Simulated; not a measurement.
SnTe:
```cif
data_Sn2Te2
_chemical_formula_sum 'Sn2 Te2'
_space_group_name_H-M_alt 'P 1'
_space_group_IT_number 1
_cell_length_a 5.43578
_cell_length_b 5.43578
_cell_length_c 6.52913
_cell_angle_alpha 90.000
_cell_angle_beta 90.000
_cell_angle_gamma 120.000
loop_
_space_group_symop_operation_xyz
  'x, y, z'
loop_
_atom_site_label
_atom_site_type_symbol
_atom_site_fract_x
_atom_site_fract_y
_atom_site_fract_z
_atom_site_occupancy
Sn1 Sn 0.66667 0.33333 0.04675 1
Sn2 Sn 0.33333 0.66667 0.54675 1
Te1 Te 0.66667 0.33333 0.57845 1
Te2 Te 0.33333 0.66667 0.07845 1
```

This is the PBE-relaxed structure.

Q: All from plane-wave PAW PBE, unless another level is named. Give the smallest direct gap on the standard path.

A: 0.75 eV.

Q: Predict the band gap.

A: 0.66 eV (indirect).

Q: Predict the formation energy from the elements (no fitted shifts).

A: -0.17 eV/atom.

Q: What about the weight of the conduction-edge state by species (Voronoi cells)?

A: Sn 70 %, Te 30 %.

Q: Give the conduction-band minimum.

A: on the K–Γ line, 72 % of the way from K (6 equivalent valleys).

Q: Next, the weight of the valence-edge state by species (Voronoi cells)?

A: Te 67 %, Sn 33 %.

Space group P6_3mc. The cell is a constructed one: a structure type filled with these elements; neither database checked (COD, Materials Project) lists it. It is not the phase usual at ambient conditions (space group No. 225). The PBE relaxation kept the symmetry of its start; whether a distortion lowers the energy is not shown. The references are the lowest solids computed at this level, not always the standard phases. Spin–orbit coupling is left out wherever it is not named.

Potentials: the later of the program's two PAW sets.
